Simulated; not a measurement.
## Fields on a plane of TiPbO3 (tetragonal-perovskite type, space group P4mm)

```
CELL_PARAMETERS angstrom
      3.83842     0.00000     0.00000
      0.00000     3.83842     0.00000
      0.00000     0.00000     4.78436
ATOMIC_POSITIONS crystal
  Ti 0.50000 0.50000 0.48117
  Pb 0.00000 0.00000 0.04019
  O  0.50000 0.50000 0.84483
  O  0.50000 0.00000 0.36990
  O  0.00000 0.50000 0.36990
```

The slice is a (001) plane (indices of the conventional cell) through the point (0.000, 0.500, 0.370) (fractional), spanned by u = [100] and v = [010] in vectors of this cell: u (3.84 Å) and v (3.84 Å, at 90° to u). It covers one period; positions are fractions (u, v).

Atoms on it: O at (0.50, 0.50); O at (0.00, 0.00). Other atoms lie within 1 Å of the plane.

Calculation: PBE (plane waves to 420 eV, PAW, scalar-relativistic). k mesh 9×9×7. Near the nuclei the fields are pseudised (PAW); where an atom keeps semicore shells as valence, they peak there. Spin-orbit coupling is left out, though Pb is heavy. The PAW data are the program's earlier set. TiPbO3 is run without spin polarisation. TiPbO3 was relaxed with its symmetry unable to fall.

```tsv
v \ u	0.00	0.14	0.29	0.43	0.57	0.71	0.86
0.93	0.8	0.3	-0.4	0.4	0.4	-0.4	0.3
0.86	0.4	-0.1	-0.6	0.0	0.0	-0.6	-0.1
0.79	-0.2	-0.5	-0.7	-0.4	-0.4	-0.7	-0.5
0.71	-0.7	-0.8	-0.7	-0.2	-0.2	-0.7	-0.8
0.64	-1.0	-1.0	-0.5	0.3	0.3	-0.5	-1.0
0.57	-1.2	-1.0	-0.3	0.7	0.7	-0.3	-1.0
0.50	-1.2	-1.0	-0.2	0.8	0.8	-0.2	-1.0
0.43	-1.2	-1.0	-0.3	0.7	0.7	-0.3	-1.0
0.36	-1.0	-1.0	-0.5	0.3	0.3	-0.5	-1.0
0.29	-0.7	-0.8	-0.7	-0.2	-0.2	-0.7	-0.8
0.21	-0.2	-0.5	-0.7	-0.4	-0.4	-0.7	-0.5
0.14	0.4	-0.1	-0.6	0.0	0.0	-0.6	-0.1
0.07	0.8	0.3	-0.4	0.4	0.4	-0.4	0.3
0.00	0.9	0.4	-0.3	0.5	0.5	-0.3	0.4
```

Values: log₁₀ of the valence density in e/Å³. The scale is logarithmic, as a density can span decades between atoms and voids.

```
|xxxxxx10000xxxxxxx00001xxxxx|
|xxxxx0200000xxxxx0000020xxxx|
|xxxxx33100000xxx00000133xxxx|
|xxxx365300000000000003563xxx|
|xx0577652000000000002567750x|
|7888887642000000000246788888|
|8889998765310000013567899988|
|9999999876532101235678999999|
|9999999987630xxx036789999999|
|99999999873xxxxxxx3789999999|
|8889999985xxxxxxxxx589999988|
|8888999880xxxxxxxxx088999888|
|778899988xxxxxxxxxxx88999887|
|778899987xxxxxxxxxxx78999887|
|778899988xxxxxxxxxxx88999887|
|8888999880xxxxxxxxx088999888|
|8889999985xxxxxxxxx589999988|
|99999999873xxxxxxx3789999999|
|9999999987630xxx036789999999|
|9999999876532101235678999999|
|8889998765310000013567899988|
|7888887642000000000246788888|
|xx0577652000000000002567750x|
|xxxx365300000000000003563xxx|
|xxxxx33100000xxx00000133xxxx|
|xxxxx0200000xxxxx0000020xxxx|
|xxxxxx10000xxxxxxx00001xxxxx|
|xxxxxx00000xxxxxxx00000xxxxx|
```
Scale: ten equal steps from 0.00 (start of '0') to 8.12 (end of '9'), in the order '0123456789'. Values: electrostatic potential energy of an electron, from the cell's mean, in eV. The map has 28 points along u (one character each, u = 0 at the left) and 28 along v (v = 0 in the bottom row). Points within 0.7 Å of a nucleus are blanked (x), as the pseudised field means little there. Values under 0 eV are set to 0. The zero, the cell's mean, hangs on the PAW cores.
